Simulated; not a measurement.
KNbO3:
Space group R3m, hexagonal axes (No. 160); a = 5.737 Å, b = 5.737 Å, c = 7.064 Å, α = 90.00°, β = 90.00°, γ = 120.00°

```
atom  site  symmetry       x       y       z
----  ----  --------  ------  ------  ------
K       3a        3m  0.0000  0.0000  0.9876
Nb      3a        3m  0.0000  0.0000  0.5009
O       9b        .m  0.1685  0.3371  0.3017
```
(The calculation used a cell of 5 atoms; values per cell refer to that cell.)

Relaxed with PBE. DFT-PBE with PAW potentials gives a gap of 2.49 eV.

Task: What gap does HSE06 give on the same cell (PAW)?

Result: 3.81 eV, 1.32 eV more. The hybrid was solved on a coarser mesh and at special points; its gap is the smallest among all of these.

| k | v1 PBE | c1 PBE | v1 HSE06 | c1 HSE06 |
|---|---|---|---|---|
| Γ | -0.95 | 2.50 | -1.03 | 3.81 |
| L | -0.97 | 2.65 | [?] | [?] |
| F | -0.05 | 4.39 | [?] | [?] |
| T | 0.00 | 5.04 | [?] | [?] |

Task: Top valence (v1) and lowest conduction level (c1) in eV from each method's valence maximum (which need not be a listed point): supply the withheld HSE06 values.

Result: 
- F, v1 HSE06: -0.04
- F, c1 HSE06: 5.90
- L, v1 HSE06: -1.06
- L, c1 HSE06: 3.98
- T, v1 HSE06: 0.00
- T, c1 HSE06: 6.66

Cost on shared cores: the PBE run (SCF on a 7×7×7 mesh, then bands and DOS) about 80 core-seconds (a rough figure), the HSE06 run (SCF on 4×4×4, then a few points) very roughly 2.4 core-minutes; the tasks are unlike.

This is a known low-temperature phase of the composition, computed here at zero pressure and temperature. The cell was relaxed with PBE under the symmetry of its start; of distortions, only those at the zone centre were tested. The run is not spin-polarised. Scalar-relativistic: spin–orbit coupling is off unless named, which matters more the heavier the elements.

Potentials: the later of the program's two PAW sets.
